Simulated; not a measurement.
## InP with Ti replacing In: gradients before and after relaxing the atoms

Start: a supercell of InP (zinc blende type, F-43m) built from a COD entry (the entry's cell lengths or inner coordinates differ somewhat from later room-temperature determinations), with all atoms left at the host's positions.

Space group F-43m (No. 216); a = 17.5830 Å.

```
site  Wyckoff  site symmetry       x       y       z
  Ti       4a           -43m  0.0000  0.0000  0.0000
 In2      48h            ..m  0.1667  0.0000  0.1667
 In5      16e            .3m  0.3333  0.8333  0.1667
 In9      16e            .3m  0.6667  0.6667  0.3333
In15      24f           2.mm  0.5000  0.6667  0.5000
 P28      16e            .3m  0.0833  0.9167  0.0833
 P29      24g           2.mm  0.2500  0.9167  0.2500
 P33      48h            ..m  0.5833  0.7500  0.4167
 P41      16e            .3m  0.4167  0.5833  0.4167
 P54       4c           -43m  0.7500  0.2500  0.7500
```

One atom of each set is listed; the run and its k-mesh use a cell of 54 atoms with edges of 12.43, 12.43, 12.43 Å.

The numbers come from a DFT calculation (PBE, plane waves and PAW, scalar-relativistic, 420 eV cutoff, Γ-centred 2×2×2 k-points, Fermi–Dirac smearing 0.01 eV, cell charge +1).

The largest force at the start is 1.4 eV/Å. Relaxing the ions at fixed cell moves them by 0.137 Å at most (atom 30, P) and 0.038 Å rms.

```
site  moved (Å)              first shell before               first shell after  V_zz before (10²¹ V/m²)  η before
  Ti      0.000                   4 P at 2.54 Å                   4 P at 2.40 Å                     0.00         –
 In2      0.015                   4 P at 2.54 Å              4 P at 2.53–2.59 Å                     3.01      0.26
 In5      0.006                   4 P at 2.54 Å              4 P at 2.53–2.54 Å                    -0.59      0.00
 In9      0.006                   4 P at 2.54 Å              4 P at 2.53–2.54 Å                    -0.50      0.00
In15      0.011                   4 P at 2.54 Å              4 P at 2.53–2.54 Å                     0.28      0.99
 P28      0.137  1 Ti at 2.54 Å, 3 In at 2.54 Å  1 Ti at 2.40 Å, 3 In at 2.59 Å                    -2.48      0.00
 P29      0.005                  4 In at 2.54 Å             4 In at 2.54–2.55 Å                     1.11      0.32
 P33      0.008                  4 In at 2.54 Å             4 In at 2.53–2.54 Å                    -0.44      0.06
 P41      0.000                  4 In at 2.54 Å                  4 In at 2.53 Å                    0.065      0.00
```

Question: How do the gradients change?

Answer: 

```tsv
site	V_zz after	η after	change of V_zz
Ti	0.00	–	0.00
In2	4.72	0.46	+1.71
In5	-0.67	0.00	-0.08
In9	-0.76	0.00	-0.26
In15	-0.60	0.91	–
P28	-3.79	0.00	-1.31
P29	1.29	0.25	+0.18
P33	-0.37	0.30	+0.07
P41	0.077	0.00	+0.01
```

The largest change of V_zz along a kept axis is on In2, from 3.01 to 4.72. In per cent, |V_zz| changes by +13 to +57 on In, +16 to +53 on P (all sites that start above 0.5). Where |V_zz| stays above 0.1 and the axes keep their order, η moves most on In2, from 0.26 to 0.46. On P33 V_xx and V_yy change places (or their axes turn by over 50°), so the two values of η hide a larger change. On In15 the largest principal value lies along another axis in the second run, so the two V_zz can't be compared directly. Other sites without a gradient aren't listed.

The defect repeats with the cell of 54 atoms, so it feels its images: sites between two images don't show the values beside a lone defect, and zeros or small values of η there can come from the images' arrangement. A uniform background compensates the cell's charge. Without spin–orbit coupling (the program notes it for In) the gradients can shift by some per cent, and by up to a factor of two as the program warns.
Before: With a gap of 0.5 eV on this mesh, small gradients can still move by 0.1 × 10²¹ V/m² or more as the k-mesh gets denser. The neighbours have not yet relaxed around the defect (largest force 1.4 eV/Å), and relaxing can change the values around it severalfold.
After: The relaxation keeps the site symmetry -43m of the start, so the impurity can't leave its site; a start off the site could end lower. With a gap of 0.7 eV on this mesh, small gradients can still move by 0.1 × 10²¹ V/m² or more as the k-mesh gets denser.

Of two timed runs behind this (inputs of 54 atoms), the shorter took 76 s of wall time and the longer 3 min, on 4 threads of Arm Neoverse V1. Launch command: `dft run input.yaml --threads 4 --pin off --max-ram 8192MiB --backend cpu --events-out ev --progress --plain --runs-dir out`. The machines were shared with other jobs. The program was a development build.
